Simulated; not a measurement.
Problem. LaSF in space group P4/nmm (No. 129; La on 2c, S on 2c, F on 2a) is relaxed with the unnamed program at the r²SCAN level (PAW). What lattice parameters of the conventional cell result?

Solution. a = 4.055 Å, c = 6.971 Å.

Problem. Give the free coordinates with the occupied sites.

Solution. In one choice of origin and axes:

| atom | site | symmetry | x | y | z |
|---|---|---|---|---|---|
| La | 2c | 4mm | 0.5000 | 0.0000 | 0.2300 |
| S | 2c | 4mm | 0.0000 | 0.5000 | 0.3483 |
| F | 2a | -4m2 | 0.0000 | 0.0000 | 0.0000 |

Problem. Is it a metal or does it have a gap at this level?

Solution. A gap of 1.87 eV, direct.

The first step of the workflow began from a Materials Project structure, measured or hypothetical; the Crystallography Open Database files this formula in space group No. 129, but the cells were not matched. Whether it is the stable phase at ambient conditions was not checked. Symmetry was held in the r²SCAN relaxation; its stability against distortions is not shown here. Scalar-relativistic: spin–orbit coupling is off unless named, which matters more the heavier the elements.

Potentials: the later of the program's two PAW sets.
